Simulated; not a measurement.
```yaml
crystal:
  lattice:
    - [4.1495137414, 0.0, 0.0]
    - [-2.0747568707, 3.5935843134, 0.0]
    - [0.0, 0.0, 5.7834062756]
  atoms:
    - { symbol: Ta, position: [0.0, 0.0, 0.0] }
    - { symbol: Ta, position: [0.0, 0.0, 0.5] }
    - { symbol: Sb, position: [0.3333333333, 0.6666666667, 0.25] }
    - { symbol: Sb, position: [0.6666666667, 0.3333333333, 0.75] }
basis:
  ecutwfc: 420
  ecutrho_ratio: 4
kpoints:
  mp_grid: { grid: [10, 10, 6] }
hamiltonian:
  xc: pbe
scf:
  occupations: { method: gaussian, width: 0.05 }
output:
  forces: true
  stress: true
  eigenvalues: true
relax:
  f_tol: 0.01
  max_steps: 60
  cell: { stress_tol: 0.04 }
```

What does this input ask for?

It asks for a full relaxation of cell and atoms of TaSb with PBE (scalar-relativistic), a cutoff of 420 eV (density cutoff 4 times that), a Γ-centred 10×10×6 mesh and Gaussian smearing of 0.05 eV, without spin polarisation. Stop at forces under 0.01 eV/Å and stress under 0.04 GPa, or after 60 steps. Forces, stress and eigenvalues are wanted.

How large is the problem?

56 valence electrons, 1813 plane waves at Γ (in the final cell), 24 symmetry operations and 56 irreducible k-points; it took 51 SCF iterations in all.

Launched as:
```sh
dft run input.yaml --threads 2 --pin off --max-ram 2662MiB --backend cpu --events-out ev --progress --plain --runs-dir out
```

About how long does the run take on 2 threads of Arm Neoverse V1, with other jobs on the host, and how much memory does it need?

About 42 s, with a peak of 0.46 GiB.

The structure was built from a prototype; whether the compound forms in it isn't claimed.
